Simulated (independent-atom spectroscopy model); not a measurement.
Calculated: specular X-ray reflectivity by Parratt recursion with Névot-Croce roughness and Henke factors; no beam divergence or background; θ is the grazing angle of incidence, not 2θ. Photon energy 8047.8 eV (λ = 1.5406 Å).

Question: A film of CeO₂ lies on Si (density 2.33 g/cm³, roughness 0.25 nm). What thickness, density and surface roughness give this curve?

```csv
θ (°),log₁₀ R
0.08,-0.03
0.11,-0.04
0.14,-0.06
0.17,-0.07
0.2,-0.09
0.23,-0.11
0.26,-0.14
0.29,-0.19
0.32,-0.29
0.35,-0.55
0.38,-0.82
0.41,-1.22
0.44,-1.26
0.47,-1.52
0.5,-1.85
0.53,-1.67
0.56,-2.01
0.59,-2.35
0.62,-2.04
0.65,-2.26
0.68,-2.88
0.71,-2.45
0.74,-2.43
0.77,-3.06
0.8,-3.03
0.83,-2.67
0.86,-2.95
0.89,-3.86
0.92,-3.09
0.95,-2.98
0.98,-3.57
1.01,-3.96
1.04,-3.25
1.07,-3.35
1.1,-4.40
1.13,-3.89
1.16,-3.47
1.19,-3.75
1.22,-6.15
1.25,-3.93
1.28,-3.71
1.31,-4.19
1.34,-5.33
1.37,-4.04
1.4,-3.98
1.43,-4.65
1.46,-4.92
1.49,-4.19
1.52,-4.26
1.55,-5.04
```

Answer: The curve was made with thickness 37.7 nm, density 6.62 g/cm³ and roughness 0.79 nm. In a fit the fringe spacing fixes the thickness, the fringe contrast, and the critical angle where the film's is the higher one, the density, and the decay at high angle the roughness. Three successive clear minima on this grid, from 1.22° to 1.46°, give λ/(2Δsin θ) ≈ 37 nm without a refraction correction.
